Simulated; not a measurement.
## From formation energies to a reaction energy: Ca4YB4

Level of theory: DFT PBE, scalar-relativistic, plane waves, PAW. All cells share a 420 eV cutoff and Γ-centred k meshes spaced at most about 0.3 Å⁻¹ (about 0.25 or finer for metals, 2π included). No spin polarisation.

The zero of energy is the elements' standard structures at the same level; no fitted shifts are applied.

All energies are static (0 K, no zero-point motion).

A trial structure of Ca4YB4 (reached from: a relaxed cell, shaken at random and relaxed again; relaxed: space group C2/m (No. 12), a = 11.083 Å, b = 5.242 Å, c = 6.503 Å, β = 98.9°) has a formation energy of 0.068 eV/atom. It holds B–B units of three or more atoms (shortest 1.66 Å). At its composition the lowest mixture among the elements and 10 reference phases computed alike (others may be missing) consists of these:

| phase | source | ΔE_f (eV/atom) |
| --- | --- | --- |
| Ca (solid) | element | 0.000 |
| YB4 (P4/mbm) | Materials Project | -0.601 |

Question: Write the balanced decomposition and find its energy per atom, per formula unit and per mole of formula units.

Answer: Balancing Ca, Y and B gives Ca4YB4 → 4 Ca + YB4. The left side holds 9 atoms, and the products take 4/9 (Ca) and 5/9 (YB4) of them. The mixture therefore lies at 4/9 × (0.000) + 5/9 × (-0.601) = -0.334 eV/atom. The reaction energy is -0.334 − (0.068) = -0.402 eV/atom. Times 9 atoms that is -3.618 eV per Ca4YB4, and times 96.485 it is -349 kJ per mole of Ca4YB4. Decomposition is downhill, so the trial structure is unstable against this mixture.
